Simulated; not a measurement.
Question: A sheet of C$_{3}$H (diamond (111) sheet of 3 bilayers, P-3m1 in the vacuum cell, 8 atoms) is relaxed with r²SCAN+D4 (plane waves, PAW). What in-plane lattice and thickness result?

Answer: a = 2.516 Å; 6.78 Å between the outermost nuclei.

Band gap: 3.29 eV (direct). Valence-band maximum: at Γ. Conduction-band minimum: at Γ. Ionisation potential (Kohn–Sham): 3.85 eV. Electron affinity (Kohn–Sham): 0.56 eV. Electron effective mass, in the valley at Γ: 1.1 mₑ. Hole effective mass, in the valley at Γ: band 1: 0.77 mₑ; band 2: 0.26 mₑ. HSE06 gap on the r²SCAN+D4 cell: 3.61 eV. HSE06 ionisation potential: 4.32 eV.

The layer was typed in or built on a layer type; whether it exists free-standing was not checked. Symmetry was held in the r²SCAN+D4 relaxation; its stability against distortions is not shown here.

Potentials: the later of the program's two PAW sets.
